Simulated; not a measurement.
Polymorphs of CsH, each relaxed with PBE in a plane-wave PAW code:

A: rock salt (Fm-3m)
a = 6.4339 Å, b = 6.4339 Å, c = 6.4339 Å, α = 90.00°, β = 90.00°, γ = 90.00°

| atom | site | symmetry | x | y | z |
|---|---|---|---|---|---|
| Cs | 4a | m-3m | 0.0000 | 0.0000 | 0.0000 |
| H | 4b | m-3m | 0.5000 | 0.5000 | 0.5000 |

B: CsCl type (Pm-3m)
a = 3.8543 Å, b = 3.8543 Å, c = 3.8543 Å, α = 90.00°, β = 90.00°, γ = 90.00°

```json
[
 {"atom": "Cs", "site": "1a", "symmetry": "m-3m", "x": "0.0000", "y": "0.0000", "z": "0.0000"},
 {"atom": "H", "site": "1b", "symmetry": "m-3m", "x": "0.5000", "y": "0.5000", "z": "0.5000"}
]
```

Order them by energy per atom at 0 K (lowest first) at the level PBE.

A (+0 meV/atom), B (+51 meV/atom)

Give each one's gap.

A 2.36 eV; B 2.61 eV.

Standing as an ambient phase not checked: A; B. All cells were relaxed under the symmetry of their starts (and spin orders); stability against distortions was not tested throughout. Scalar-relativistic: spin–orbit coupling is off unless named, which matters more the heavier the elements.

Energies hold the estimated change up to a 700 eV cutoff; steps of a few meV lie near the error of the meshes.

Potentials: the later of the program's two PAW sets.
